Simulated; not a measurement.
ZrO2:
```yaml
crystal:
  lattice:
    - [5.25689, 0.00000, 0.00000]
    - [0.00000, 5.05007, 0.00000]
    - [0.00000, 0.00000, 5.07055]
  atoms:
    - { symbol: Zr, position: [0.03127, 0.73283, 0.74733] }
    - { symbol: Zr, position: [0.96873, 0.26717, 0.24733] }
    - { symbol: Zr, position: [0.46873, 0.73283, 0.24733] }
    - { symbol: Zr, position: [0.53127, 0.26717, 0.74733] }
    - { symbol: O, position: [0.23185, 0.46189, 0.50008] }
    - { symbol: O, position: [0.76815, 0.53811, 0.00008] }
    - { symbol: O, position: [0.26815, 0.46189, 0.00008] }
    - { symbol: O, position: [0.73185, 0.53811, 0.50008] }
    - { symbol: O, position: [0.36714, 0.93005, 0.60860] }
    - { symbol: O, position: [0.63286, 0.06995, 0.10860] }
    - { symbol: O, position: [0.13286, 0.93005, 0.10860] }
    - { symbol: O, position: [0.86714, 0.06995, 0.60860] }
```

Tensor components refer to the Cartesian frame of this cell.

**Question.** Give the proper piezoelectric stress tensor with relaxed ions from PBEsol in a plane-wave PAW code.

**Answer.** In C/m², rows x, y, z, Voigt columns; mesh uncertainty up to 0.00.
```
 0.00   0.00   0.00   0.00   0.26   0.00
 0.00   0.00   0.00  -0.78   0.00   0.00
 1.57   1.81   1.57   0.00   0.00   0.00
```

The elastic tensor of the same run (GPa):

```
     1    2    3     4     5    6
-  ---  ---  ---  ----  ----  ---
1  368  147  112   0.0   0.0  0.0
2  147  376  125   0.0   0.0  0.0
3  112  125  363   0.0   0.0  0.0
4  0.0  0.0  0.0  82.0   0.0  0.0
5  0.0  0.0  0.0   0.0  85.1  0.0
6  0.0  0.0  0.0   0.0   0.0  121
```

**Question.** Convert to strain constants d = e·S.

**Answer.** In pC/N:
```
 0.0   0.0   0.0   0.0   3.1   0.0
 0.0   0.0   0.0  -9.5   0.0   0.0
 2.3   3.1   2.5   0.0   0.0   0.0
```

Space group Pca2_1. The PBEsol relaxation kept the symmetry of its start. No spin polarisation was allowed. Signs of piezoelectric constants follow the polarity of the cell as given.

Potentials: the earlier of the program's two PAW sets. The files were generated under PBE; for other functionals the program regenerates the frozen cores, and for LDA and PBEsol the local potential too.
